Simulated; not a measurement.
# InP: distorted cells

Theory: DFT PBE, scalar-relativistic, plane waves, PAW.

Settings: cutoff 420 eV, Γ-centred mesh 12×12×6 on the computed 4-atom cell, Gaussian smearing of 0.05 eV; no spin polarisation.

Reference cell:

```
In P
1.0
     4.16811    0.00000    0.00000
    -2.08406    3.60969    0.00000
     0.00000    0.00000    6.83999
In P
2 2
Direct
  0.66667 0.33333 0.50020
  0.33333 0.66667 0.00020
  0.66667 0.33333 0.87480
  0.33333 0.66667 0.37480
```

Each variant moves atoms of this cell by the vectors given, if any (Å), and then applies a symmetric strain (tensor components, Cartesian axes). The reference cell isn't relaxed at this level. Energies are per atom at zero smearing, counted from the lowest variant. Pressure is positive in compression.

1. strain (xx yy zz yz xz xy, %) -0.69 -0.69 -3.69 0.00 0.00 0.00; moves: In1 (0.000, 0.000, -0.250); In2 (0.000, 0.000, -0.250); P3 (0.000, 0.000, 0.250); P4 (0.000, 0.000, 0.250)
2. strain (xx yy zz yz xz xy, %) -2.76 -2.76 6.24 0.00 0.00 0.00; moves: In1 (0.000, 0.000, -0.319); In2 (0.000, 0.000, 0.372); P3 (0.000, 0.000, 0.039); P4 (0.000, 0.000, -0.092)
3. strain (xx yy zz yz xz xy, %) -4.99 -4.99 1.01 0.00 0.00 0.00; moves: In1 (0.000, 0.000, 0.001); In2 (0.000, 0.000, 0.098); P3 (0.000, 0.000, -0.047); P4 (0.000, 0.000, -0.052)

```csv
result,ΔE (meV/atom),P (GPa),largest force (eV/Å),gap on mesh (eV)
A,314.2,6.42,6.03,0
B,0.0,9.13,0.92,0.71
C,159.3,7.67,1.27,0
```

Task: Which variant gave which result?

Result: A is 2, B is 3, C is 1. The pressure falls as the cell grows: from the smallest volume to the largest the variants are 3, 1, 2.

This wurtzite form isn't the usual stable structure of the compound.

Timing: 3 timed runs behind this (PBE single point; inputs of 4 atoms) needed 17 to 28 s of wall time each, on one thread (processor not recorded). Launch command: `dft run input.yaml --threads 1 --pin off --max-ram 1331MiB --backend cpu --events-out ev --progress --plain --runs-dir out`. The program was a development build.
